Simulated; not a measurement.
Sensitivity of the gradients in Sb2Se3 to the input

Cell: a Materials Project structure (computed, not necessarily an observed phase), atoms as given.

Space group Pnma (No. 62); a = 13.0502, b = 3.9642, c = 14.3109 Å.

| site | Wyckoff | site symmetry | x | y | z |
| --- | --- | --- | --- | --- | --- |
| Sb1 | 4c | .m. | 0.8936 | 0.2500 | 0.7371 |
| Sb5 | 4c | .m. | 0.6543 | 0.2500 | 0.6148 |
| Se9 | 4c | .m. | 0.2144 | 0.2500 | 0.4322 |
| Se10 | 4c | .m. | 0.2053 | 0.2500 | 0.7079 |
| Se15 | 4c | .m. | 0.0402 | 0.2500 | 0.1472 |

One atom of each set is listed.

Reference run. The numbers come from a DFT calculation (PBE, plane waves and PAW, scalar-relativistic, 420 eV cutoff, Γ-centred 3×7×2 k-points, Fermi–Dirac smearing 0.02 eV).

Task: The input is changed as follows: `kpoints.mp_grid.grid`: [3, 7, 2] → [4, 9, 2]; `scf.mixing.algorithm`: not typed → anderson; `scf.mixing.beta`: not typed → 0.9; `scf.mixing.ndim`: not typed → 16; `kpoints.mp_grid.shift`: not typed → [0.5, 0.5, 0.5]. What happens to V_zz (10²¹ V/m²) and η?

Result: 

```tsv
site	V_zz reference	η reference	V_zz changed	η changed
Sb1	-20.0	0.06	-20.1	0.06
Sb5	-16.56	0.17	-16.56	0.17
Se9	-28.6	0.37	-28.6	0.38
Se10	-43.2	0.15	-43.1	0.15
Se15	-29.9	0.21	-29.9	0.22
```

The largest change of V_zz is on Se10, from -43.2 to -43.1. SCF iterations: 9 and 9. New warnings: xc potential rough in thin density.

On the reference run: Without spin–orbit coupling (the program notes it for Sb) the gradients can shift by some per cent, and by up to a factor of two, as the program warns. With these PAW files V_zz is typically within 2 to 3 % of all-electron values, but misses above 10 % occur on Sb. With a gap of 0.5 eV on this mesh, the gradients can still move by some per cent as the k-mesh gets denser.

Run times: of two timed runs behind this (inputs of 20 atoms), the shorter took 99 s of wall time and the longer 2.3 min, on 2 threads of Arm Neoverse V2. Launch command: `dft run input.yaml --threads 2 --pin off --max-ram 5120MiB --backend cpu --events-out ev --progress --plain --runs-dir out`. The hosts were shared with other jobs. The program was a development build.
